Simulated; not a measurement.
Energy landscape near a LiIn3 structure

Method: DFT PBE, scalar-relativistic, plane waves, PAW.

Cutoff 420 eV; k points 10×10×10 on the computed 4-atom cell (Γ-centred); Gaussian smearing, width 0.10 eV; no spin polarisation.

Reference cell:

```xyz
4
Lattice="4.4928 0.0000 0.0000 0.0000 4.4928 0.0000 0.0000 0.0000 4.4928" Properties=species:S:1:pos:R:3 pbc="T T T"
Li    2.2464    2.2464    2.2464
In    2.2464    0.0000    0.0000
In    0.0000    2.2464    0.0000
In    0.0000    0.0000    2.2464
```

Each variant moves atoms of this cell by the vectors given, if any (Å), and then applies a symmetric strain (tensor components, Cartesian axes). The reference cell isn't relaxed at this level. Energies are per atom at zero smearing, counted from the lowest variant. Pressure is positive in compression.

1. strain (xx yy zz yz xz xy, %) 3.91 3.91 3.91 0.00 0.00 0.00
2. strain (xx yy zz yz xz xy, %) 3.63 3.63 3.63 0.00 0.00 0.00
3. strain (xx yy zz yz xz xy, %) 2.77 2.77 2.77 0.00 0.00 0.00

```json
{"result": "A", "ΔE (meV/atom)": "0.0", "P (GPa)": "-0.78"}
{"result": "B", "ΔE (meV/atom)": "4.4", "P (GPa)": "-1.47"}
{"result": "C", "ΔE (meV/atom)": "6.4", "P (GPa)": "-1.68"}
```

Task: Which variant gave which result?

Result: A is 3, B is 2, C is 1. The pressure falls as the cell grows: from the smallest volume to the largest the variants are 3, 2, 1.

Run times: 3 timed runs behind this (PBE single point; inputs of 4 atoms) took 14 to 16 s of wall time each, on one thread (processor not recorded). Launch command: `dft run input.yaml --threads 1 --pin off --max-ram 1331MiB --backend cpu --events-out ev --progress --plain --runs-dir out`. The program was a development build.
